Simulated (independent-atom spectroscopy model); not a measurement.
# Microprobe k-ratios of LaSiRu

Material: LaSiRu, density 7.094 g/cm³ (from a cell in the Crystallography Open Database). Simulated microprobe data: single-scattering Monte Carlo (8000 tracks, Dirac elastic cross sections, Joy-Luo stopping), k-ratios against notional pure-element standards, absorption on the way out, no fluorescence or Coster-Kronig feeding. H to Be give no line.

Beam 15 keV at normal incidence, take-off angle 40°.

| line | mass share (%) | k-ratio | k / mass fraction | escaping fraction | mean depth (nm) |
| --- | --- | --- | --- | --- | --- |
| La Lα | 51.8 | 0.464 | 0.90 | 0.90 | 200 |
| Si Kα | 10.5 | 0.0821 | 0.78 | 0.57 | 250 |
| Ru Lα | 37.7 | 0.338 | 0.90 | 0.77 | 230 |

Run: 0.88 s of CPU time on 1 thread of Intel(R) Xeon(R) Processor @ 2.60GHz (shared host), peak memory 0.87 GiB. The time includes the standards where they had not yet been cached.
